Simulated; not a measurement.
An input:

Input:
```yaml
crystal:
  lattice:
    - [0.0, 2.249180327, 2.249180327]
    - [2.249180327, 0.0, 2.249180327]
    - [2.249180327, 2.249180327, 0.0]
  atoms:
    - { symbol: Ga, position: [0.0, 0.0, 0.0] }
    - { symbol: N, position: [0.25, 0.25, 0.25] }
kpoints:
  mp_grid: { grid: [11, 11, 11] }
  band_path:
    path:
      - [[0.0, 0.0, 0.0], [0.5, 0.0, 0.5], [0.625, 0.25, 0.625]]  # Γ-X-U
      - [[0.375, 0.375, 0.75], [0.0, 0.0, 0.0], [0.5, 0.5, 0.5], [0.5, 0.25, 0.75], [0.5, 0.0, 0.5]]  # K-Γ-L-W-X
      - [VBM, CBM]
    npoints: 18
basis: { xc_grid: 2 }
hamiltonian:
  xc: pbesol
  pseudopotentials: { paw: { folder: ./paw }, kind: paw }
scf:
  n_extra_bands: 8
  convergence: { dr2_threshold: 0.0000000001 }
  occupations: { method: fixed }
checkpoint: { write: static.run }
output:
  forces: true
  stress: true
  eigenvalues: true
  cutoff_correction: 700 eV
  dos:
    e_range: [-15.0, 12.0]
    de: 0.05
    nscf_kmesh: { grid: [16, 16, 16] }
    projected: { site_lists: { cell: [Ga, N] } }
```

Question: How many symmetry operations and irreducible k-points will the run report?

Answer: 24 operations, 56 of 1331 k-points.

Question: With a cutoff of 420 eV, how many plane waves at Γ?

Answer: 459.

It took very roughly 7 core-seconds on shared server cores.

Space group F-43m (zinc blende). The PBEsol relaxation kept the symmetry of its start.

Potentials: the earlier of the program's two PAW sets. The files were generated under PBE; for other functionals the program regenerates the frozen cores, and for LDA and PBEsol the local potential too.

The program is a plane-wave DFT code.
